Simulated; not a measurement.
Input:

Input:
```yaml
crystal:
  lattice:
    - [-1.7946714487, 1.7946714487, 3.5694398945]
    - [1.7946714487, -1.7946714487, 3.5694398945]
    - [1.7946714487, 1.7946714487, -3.5694398945]
  atoms:
    - { symbol: Si, position: [0.0, 0.0, 0.0] }
    - { symbol: Cu, position: [0.75, 0.25, 0.5] }
    - { symbol: Cu, position: [0.25, 0.75, 0.5] }
    - { symbol: Cu, position: [0.5, 0.5, 0.0] }
kpoints:
  mp_grid: { grid: [16, 16, 16] }
basis: { xc_grid: 2 }
hamiltonian:
  xc: pbesol
  pseudopotentials: { kind: paw }
scf:
  occupations: { method: gaussian, width: 0.05 }
relax:
  f_tol: 0.002
  max_steps: 60
  cell: { stress_tol: 0.03 }
output: { eigenvalues: true }
```

Output (shortened):

```
Pseudopotential: Si, paw, valence charge 4
Pseudopotential: Cu, paw, valence charge 19
Functional definition: PBEsol
Crystal: 4 atoms, lattice volume = 45.986 Å³
Basis set: ecut = 420 eV, 899 PW (Γ), exchange–correlation on 60×60×60 points (8 copies of the dense FFT grid, shifted against one another)
Bands: 37, of which v1, the nominal top of the filled ones, is band 31 counted from 1 (30 counted from 0)
Symmetry: 16 space group operations
Space group: I4/mmm (ITA 139), of the structure as read, at distance tolerance 3.6e-5 Å
k-points: 349 of 4096
SCF 1 converged in 8 iterations: F = -20388.202712 eV  dr2 = 2.86e-8
relax step   1: F+E_penalty+E_count = -20388.20271165 eV  Δ(F+E_penalty+E_count) = +0.000e0 eV  max|allowed force component| = 1.908e-17 eV/Å  Δτ_max = 0.0000 Å  P = +0.071 GPa  Ω = 45.986 Å³  (8 SCF iters, dr2 threshold 1.00e-7 eV, accepted)
Crystal: 4 atoms, lattice volume = 45.997 Å³
SCF 2 converged in 6 iterations: F = -20388.202759 eV  dr2 = 4.94e-10
relax step   2: F+E_penalty+E_count = -20388.20275904 eV  Δ(F+E_penalty+E_count) = -4.739e-5 eV  max|allowed force component| = 2.255e-17 eV/Å  Δτ_max = 0.0000 Å  P = +0.031 GPa  Ω = 45.997 Å³  energy of the carried Pulay correction = -6.752e-6 eV  (6 SCF …
Crystal: 4 atoms, lattice volume = 45.957 Å³
SCF 3 converged in 6 iterations: F = -20388.202832 eV  dr2 = 4.49e-9
relax step   3: F+E_penalty+E_count = -20388.20283229 eV  Δ(F+E_penalty+E_count) = -7.326e-5 eV  max|allowed force component| = 3.990e-17 eV/Å  Δτ_max = 0.0000 Å  P = +0.156 GPa  Ω = 45.957 Å³  energy of the carried Pulay correction = +1.685e-5 eV  (6 SCF …
Crystal: 4 atoms, lattice volume = 46.030 Å³
SCF 4 converged in 6 iterations: F = -20388.202821 eV  dr2 = 9.13e-10
relax step   4: F+E_penalty+E_count = -20388.20282102 eV  Δ(F+E_penalty+E_count) = +1.128e-5 eV  max|allowed force component| = 3.469e-18 eV/Å  Δτ_max = 0.0000 Å  P = -0.102 GPa  Ω = 46.030 Å³  energy of the carried Pulay correction = -2.884e-5 eV  (6 SCF …
Crystal: 4 atoms, lattice volume = 46.001 Å³
SCF 5 converged in 6 iterations: F = -20388.202848 eV  dr2 = 2.61e-10
relax step   5: F+E_penalty+E_count = -20388.20284812 eV  Δ(F+E_penalty+E_count) = -2.710e-5 eV  max|allowed force component| = 6.939e-18 eV/Å  Δτ_max = 0.0000 Å  P = +0.001 GPa  Ω = 46.001 Å³  energy of the carried Pulay correction = -1.074e-5 eV  (6 SCF …
Crystal: 4 atoms, lattice volume = 46.001 Å³
SCF 6 converged in 8 iterations: F = -20388.202862 eV  dr2 = 1.27e-14
relax step   6: F+E_penalty+E_count = -20388.20286192 eV  Δ(F+E_penalty+E_count) = -1.379e-5 eV  max|allowed force component| = 6.939e-18 eV/Å  Δτ_max = 0.0000 Å  P = +0.001 GPa  Ω = 46.001 Å³  stress off target by 1.18e-3 GPa  SCF on the basis re-selected at …
SCF converged after 8 iterations
Stability not checked: this state was not tested for a lower state beside it, because too few of the mixer's solves of this state at the end of the SCF gave a …
Free energy (F): -20388.202862 eV
Harris-Foulkes:  -20388.202862 eV  (|F-HF|=7.28e-12)
Internal energy: -20388.201632 eV  (E = F + TS)
E sigma→0 (E₀):  -20388.202247 eV
Entropy (-TS):   -0.001230 eV (-0.307 meV/atom)
Fermi energy:    16.903332 eV
--- Per-component energies (eV) ---
  E_band       = -1074.084062
  E_kinetic    = 944.556853
  E_local      = -13490.617420  (includes V_loc(G=0)·N_el)
  E_nonlocal   = 1196.353015
  E_hartree    = 6008.975746
  E_xc         = -325.264107
  E_vxc        = -397.716250  (∫ρ·V_xc dr)
  E_paw        = -5374.494548  (= ΣΔE_a)
  E_vpaw       = -1344.612520  (= ΣTr[D̂ρ^β])
  E_aug_tail   = 0.000756  (compensation charges beyond the density's cutoff)
  E_ewald      = -9348.362094
  E_core_change = 0.650167  (= ΣΔE_core)
  E_smearing   = -0.001230  (= −TS)
  E_closure    = 0.000000  (closes the sum)
  Σ components = -20388.202862   (vs F -20388.202862, Δ=0.00e0)
--- Forces (eV/Å), atoms counted from 1 ---
  atom   1  Si     0.00000000     0.00000000     0.00000000
  atom   2  Cu     0.00000000     0.00000000     0.00000000
  atom   3  Cu     0.00000000     0.00000000     0.00000000
  atom   4  Cu     0.00000000     0.00000000     0.00000000
  max |Σ_I F_I| component: 2.78e-17 eV/Å
--- Stress (GPa, compression-positive) ---
        0.001182       0.000000       0.000000
        0.000000       0.001182       0.000000
        0.000000       0.000000       0.000755
  P = ⅓ Tr σ = 0.0010 GPa (0.010 kbar)
--- Band table (eV; the first three rows and the last of 349) ---
  k-point 0: bands = ["-96.2410", "-96.2288", "-96.2068", "-53.8111", "-53.7881", "-53.7661", "-53.7661", "-53.7636", "-53.7636", "-53.7039", "-53.7039", "-53.6641", "4.4291", "11.2292", "11.4183", "11.8856", "11.8856", "11.8938", "12.5438", "12.7650", …
  k-point 1: bands = ["-96.2407", "-96.2290", "-96.2068", "-53.8105", "-53.7899", "-53.7666", "-53.7637", "-53.7636", "-53.7618", "-53.7063", "-53.7039", "-53.6641", "4.5184", "11.2737", "11.4449", "11.7121", "11.8875", "11.9846", "12.5669", "12.7339", …
  k-point 2: bands = ["-96.2400", "-96.2295", "-96.2070", "-53.8089", "-53.7942", "-53.7682", "-53.7638", "-53.7577", "-53.7570", "-53.7131", "-53.7038", "-53.6641", "4.7837", "11.3532", "11.4531", "11.5233", "11.8981", "12.0675", "12.6308", "12.6311", …
  k-point 348: bands = ["-96.2392", "-96.2288", "-96.2085", "-53.7995", "-53.7874", "-53.7871", "-53.7871", "-53.7376", "-53.7376", "-53.7088", "-53.7088", "-53.6764", "6.3631", "8.3172", "11.1809", "11.6007", "11.9083", "11.9083", "12.2311", "13.1081", …
--- Relaxed structure (5 steps of the walk, 5 accepted, 1 SCFs on fresh bases) ---
  F+E_penalty+E_count = -20388.20286192 eV   max|allowed force component| = 6.939e-18 eV/Å   (the final SCF, on the basis selected at the relaxed cell)
  cell:  # Å, volume = 46.0012 Å³
    - [-1.7921322569563145, 1.7921322569563145, 3.5807106761449643]
    - [1.7921322569563145, -1.7921322569563145, 3.5807106761449643]
    - [1.7921322569563145, 1.7921322569563145, -3.5807106761449643]
  atoms:
    - { symbol: Si, position: [0.0, 0.0, 0.0] }
    - { symbol: Cu, position: [0.75, 0.25, 0.5] }
    - { symbol: Cu, position: [0.25, 0.75, 0.5] }
    - { symbol: Cu, position: [0.5, 0.5, 0.0] }
```

Cost: roughly 2.1 core-minutes on shared cores.

The workflow started from a Materials Project entry (that database holds measured and hypothetical structures alike); the Crystallography Open Database copy checked does not list it. Whether it is the stable phase at ambient conditions was not checked. Symmetry was held in the PBEsol relaxation; whether a distortion lowers the energy is not shown. The run is not spin-polarised.

Potentials: the later of the program's two PAW sets.

The program is a plane-wave DFT code.
